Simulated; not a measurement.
LiAu4Se4Cl4O12 — 197Au nuclear quadrupole resonance

Cell: a Materials Project structure (computed, not necessarily an observed phase), taken as it stands.

```yaml
crystal:
  lattice:
    - [4.76084, 0.00000, 0.00000]
    - [0.31641, 10.07456, 0.00000]
    - [1.17739, 1.79327, 10.85929]
  atoms:
    - { symbol: Li, position: [0.53621, 0.23738, 0.87089] }
    - { symbol: Se, position: [0.72858, 0.86095, 0.27167] }
    - { symbol: Se, position: [0.22557, 0.72487, 0.89915] }
    - { symbol: Se, position: [0.83655, 0.29050, 0.10798] }
    - { symbol: Se, position: [0.19152, 0.14188, 0.70412] }
    - { symbol: Au, position: [0.01496, 0.58553, 0.17851] }
    - { symbol: Au, position: [0.01656, 0.00842, 0.99586] }
    - { symbol: Au, position: [0.01467, 0.42423, 0.81922] }
    - { symbol: Au, position: [0.96196, 0.99341, 0.49675] }
    - { symbol: Cl, position: [0.42143, 0.46151, 0.68027] }
    - { symbol: Cl, position: [0.65815, 0.50177, 0.32493] }
    - { symbol: Cl, position: [0.21291, 0.19018, 0.43004] }
    - { symbol: Cl, position: [0.70617, 0.79906, 0.55835] }
    - { symbol: O, position: [0.68401, 0.95332, 0.12737] }
    - { symbol: O, position: [0.69667, 0.35204, 0.96990] }
    - { symbol: O, position: [0.02973, 0.76241, 0.24322] }
    - { symbol: O, position: [0.10659, 0.18247, 0.05858] }
    - { symbol: O, position: [0.09003, 0.40953, 0.11415] }
    - { symbol: O, position: [0.94480, 0.83611, 0.93303] }
    - { symbol: O, position: [0.32889, 0.65977, 0.04378] }
    - { symbol: O, position: [0.90693, 0.23626, 0.75579] }
    - { symbol: O, position: [0.91519, 0.98883, 0.31850] }
    - { symbol: O, position: [0.97600, 0.61679, 0.87027] }
    - { symbol: O, position: [0.31605, 0.07291, 0.84837] }
    - { symbol: O, position: [0.00764, 0.00361, 0.67692] }
```

Sites (sets of like atoms) are named by element and the number of their first atom in this list.

The numbers come from a DFT calculation (PBE, plane waves and PAW, scalar-relativistic, 420 eV cutoff, Γ-centred 7×4×3 k-points, Fermi–Dirac smearing 0.05 eV).

197Au: I = 3/2, Q = 547.0 mb (year-2017 value). Static lattice, zero field.

(1) Predict the zero-field 197Au lines of each site.

Answers

(1) For I = 3/2 there is one line, ν = (|C_Q|/2)(1 + η²/3)^½.

```tsv
site	atoms	V_zz (10²¹ V/m²)	C_Q (MHz)	η	line frequencies (MHz)
Au6	6	9.03	119	0.93	67.8
Au7	7	5.95	78.7	0.66	42.1
Au8	8	6.50	86.0	0.69	46.3
Au9	9	11.88	157	0.78	86.1
```

The largest force is 0.3 eV/Å, so the atoms aren't at the calculated equilibrium and relaxing them would move these values. With no gap above 0.1 eV, as in a metal, the gradients can converge slowly in k. Spin–orbit coupling is left out, which by the program's warning shifts gradients at and beside heavy atoms such as Au by some per cent, and by up to a factor of two.

Cost: the run behind this (25 atoms in its input) took 14 min on 2 threads of Intel Xeon at 2.5 GHz (Skylake/Cascade Lake), with a peak memory of 2.6 GiB. Launch command: `dft run input.yaml --threads 2 --pin off --max-ram 5120MiB --backend cpu --events-out ev --progress --plain --runs-dir out`. The host was shared with other jobs. The program was a development build.
